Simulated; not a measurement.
Property card for BeCo

BeCo:
```yaml
crystal:
  lattice:
    - [2.56587, 0.00000, 0.00000]
    - [0.00000, 2.56587, 0.00000]
    - [0.00000, 0.00000, 2.56587]
  atoms:
    - { symbol: Be, position: [0.50000, 0.50000, 0.50000] }
    - { symbol: Co, position: [0.00000, 0.00000, 0.00000] }
```
The run is spin-polarised; directions of the spins, atom by atom: 0 ↑.

Space group Pm-3m (No. 221), CsCl type; conventional cell a = b = c = 2.566 Å, α = β = γ = 90.00°.

Method: DFT-PBEsol with PAW potentials. The cell and atoms are relaxed at this level. Other levels are named where they apply.

Cell and energy:

```yaml
volume_per_atom: 8.45 Å³
density: 6.68 g/cm³
Formation energy from the elements (no fitted shifts): -0.32 eV/atom
```

Electronic structure:

```yaml
electronic_character: metallic (no gap)
Density of states at the Fermi level: 0.88 states/eV per atom (mean over ±0.08 eV)
```

Magnetism:

```yaml
magnetic_order: ferromagnetic
net_moment: 0.20 μB per atom
```

Mechanics:

```yaml
Bulk modulus (Birch–Murnaghan fit): 213 GPa
Pressure derivative B′: 4.1
Elastic constants (relaxed ions, GPa): C11 = 337, C12 = 149, C44 = 163
mechanical_stability: stable (all eigenvalues of C positive)
hill_bulk_and_shear_moduli: 212 and 131 GPa
Young's modulus: 325 GPa
Poisson's ratio: 0.24
debye_temperature_from_the_elastic_constants: 717 K
```

The cell is a constructed one: a structure type filled with these elements; the Crystallography Open Database files this formula in space group No. 221, but the cells were not matched. Whether it is the stable phase at ambient conditions was not checked. The PBEsol relaxation kept the symmetry of its start; whether a distortion lowers the energy is not shown. Magnetic state: ferromagnetic, the only order run, not a proven ground state. The cell computed holds one magnetic atom, so no antiferromagnetic order was within reach. As this level gives no gap, shear constants depend on the k-mesh and smearing (Fermi–Dirac, 0.1 eV here). The references are the lowest solids computed at this level, not always the standard phases.

Potentials: the earlier of the program's two PAW sets. The files were generated under PBE; for other functionals the program regenerates the frozen cores, and for LDA and PBEsol the local potential too.
